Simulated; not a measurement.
Problem. GaNi$_{3}$ (Cu3Au type, Pm-3m) is relaxed with r²SCAN in a plane-wave PAW code. What lattice parameters of the conventional cell result?

Solution. a = 3.539 Å.

These are the values of the symmetrised cell.

The workflow started from a Materials Project entry (that database holds measured and hypothetical structures alike); the Crystallography Open Database copy checked does not list it. With Ga and Ni taken as one species the cell has the higher symmetry Fm-3m, so it may be an ordered model of a mixed-site phase. Its standing as an ambient phase is unchecked. The cell was relaxed with r²SCAN under the symmetry of its start; whether a distortion lowers the energy is not shown. Magnetic state: ferromagnetic, the only order run, not a proven ground state. Other orbital occupations within this spin state were not tried.

Potentials: the later of the program's two PAW sets.
